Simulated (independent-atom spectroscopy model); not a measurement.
# Ion backscattering of PrCrB₄

Material: PrCrB₄, density 6.191 g/cm³ (from a DFT-relaxed cell). Simulated ion backscattering from a thin film (Rutherford cross sections with L'Ecuyer screening, mean atomic weights, no energy loss or resonances); ideal resolution, and atoms about as light as the ion give no peak.

Conditions: 2 MeV ⁴He ions, scattering angle 170°.

```csv
energy (keV),assignment,relative intensity,kinematic factor,cross section (b/sr)
427,B,2.2,0.2136,0.0246
1472,Cr,16.5,0.7362,0.746
1787,Pr,100.0,0.8933,4.52
```
